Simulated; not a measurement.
ZrS2:
```xyz
3
Lattice="3.6804 0.0000 0.0000 -1.8402 3.1873 0.0000 0.0000 0.0000 5.9334" Properties=species:S:1:pos:R:3 pbc="T T T"
Zr     0.0000     0.0000     0.0000
S      0.0000     2.1249     1.4383
S      1.8402     1.0624     4.4951
```

Relaxed with r²SCAN+D4. Special points in fractions of this cell's reciprocal vectors: Γ (0.000, 0.000, 0.000); M (0.500, 0.000, 0.000); K (0.333, 0.333, 0.000); A (0.000, 0.000, 0.500); L (0.500, 0.000, 0.500); H (0.333, 0.333, 0.500).

Task: List the band energies nearest the valence-band maximum at these points for plane-wave PAW r²SCAN+D4 with spin–orbit coupling.

Result: In eV from the valence-band maximum; about four levels below and three above (degenerate sets whole), none deeper than 8.9 eV; points with the same levels are listed once.

| k | below | above |
|---|---|---|
| Γ | -0.12 -0.12 -0.02 -0.02 | 1.84 1.84 1.84 1.84 |
| M | -1.85 -1.85 -1.32 -1.32 | 1.42 1.42 3.57 3.57 |
| K | -2.11 -2.11 -1.51 -1.51 | 2.49 2.49 3.46 3.46 |
| A | -0.33 -0.33 -0.25 -0.25 | 1.81 1.81 1.81 1.81 |
| L | -1.09 -1.09 -0.83 -0.83 | 1.25 1.25 3.56 3.56 |
| H | -1.87 -1.87 -1.86 -1.86 | 2.61 2.61 3.20 3.20 |

Space group P-3m1 (CdI2 type). The r²SCAN+D4 relaxation kept the symmetry of its start. The run is not spin-polarised.

Potentials: the later of the program's two PAW sets.
